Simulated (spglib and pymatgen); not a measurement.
## CeS: one structure

```
CELL_PARAMETERS angstrom
      0.00000     2.84161     2.84161
      2.84161     0.00000     2.84161
      2.84161     2.84161     0.00000
ATOMIC_POSITIONS crystal
  Ce 0.00000 0.00000 0.00000
  S  0.50000 0.50000 0.50000
```

### Question
Compute the reciprocal basis b1, b2, b3 (a_i·b_j = 2π δ_ij).

### Answer
rows in 1/Å:
```
-1.1056   1.1056   1.1056
 1.1056  -1.1056   1.1056
 1.1056   1.1056  -1.1056
```

Zone volume 5.405 Å⁻³.

### Question
How many irreducible k-points remain of a Γ-centred 10×10×10 mesh, with time reversal?

### Answer
47 of 1000.

### Question
Give a standard band path and its points in this reciprocal basis.

### Answer
Several could match; the one computed here: the path of Hinuma et al. (seekpath, lattice type cF2): Γ–X, X–U, K–Γ, Γ–L, L–W, W–X.

```json
[
 {"point": "Γ", "k1": "0.0000", "k2": "0.0000", "k3": "0.0000"},
 {"point": "X", "k1": "0.5000", "k2": "0.0000", "k3": "0.5000"},
 {"point": "U", "k1": "0.6250", "k2": "0.2500", "k3": "0.6250"},
 {"point": "K", "k1": "0.3750", "k2": "0.3750", "k3": "0.7500"},
 {"point": "L", "k1": "0.5000", "k2": "0.5000", "k3": "0.5000"},
 {"point": "W", "k1": "0.5000", "k2": "0.2500", "k3": "0.7500"}
]
```

Coordinates from mp-1096 of the Materials Project (computed, not measured). By spglib and pymatgen, symprec 0.01 Å.
